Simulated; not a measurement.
Ga$_{2}$Se$_{3}$:
```
Ga2Se3
1.0
    3.40263     5.99175     0.00000
   -3.40263     5.99175     0.00000
   -2.15754     0.00000     6.41336
Ga Se
4 6
Direct
  0.28087   0.21762   0.50507
  0.78238   0.71913   0.00507
  0.58450   0.58625   0.50106
  0.41375   0.41550   0.00106
  0.74044   0.41498   0.88673
  0.58502   0.25956   0.38673
  0.21910   0.95339   0.36243
  0.04661   0.78090   0.86243
  0.90156   0.61378   0.39229
  0.38622   0.09844   0.89229
```

Relaxed with PBE. Special points in fractions of this cell's reciprocal vectors: Γ (0.000, 0.000, 0.000); Y (0.500, 0.500, 0.000); M (0.500, 0.500, 0.500); A (0.000, 0.000, 0.500); L2 (0.000, 0.500, 0.500); V2 (0.000, 0.500, 0.000).

### Question
List the band energies nearest the valence-band maximum at these points for DFT-PBE with PAW potentials.

### Answer
In eV from the valence-band maximum; about four levels below and three above (degenerate sets whole), none deeper than 8.9 eV; points with the same levels are listed once.

```csv
k,below,above
Γ,-0.89 -0.53 -0.21 0.00,1.04 1.71 2.49
Y,-1.15 -1.10 -0.52 -0.14,1.62 1.97 2.41
M,-1.62 -1.62 -0.69 -0.69,2.59 2.59 2.70 2.70
A,-0.94 -0.94 -0.39 -0.39,2.05 2.05 2.72 2.72
L2,-1.34 -1.10 -0.67 -0.42,1.54 2.00 2.43
V2,-1.51 -1.34 -0.77 -0.16,2.30 2.51 2.67
```

Space group Cc. The workflow started from a Materials Project entry (that database holds measured and hypothetical structures alike); the Crystallography Open Database files this formula in space group No. 9, but the cells were not matched. Whether it is the stable phase at ambient conditions was not checked. Symmetry was held in the PBE relaxation; whether a distortion lowers the energy is not shown. Spin–orbit coupling is left out wherever it is not named.

Potentials: the earlier of the program's two PAW sets.
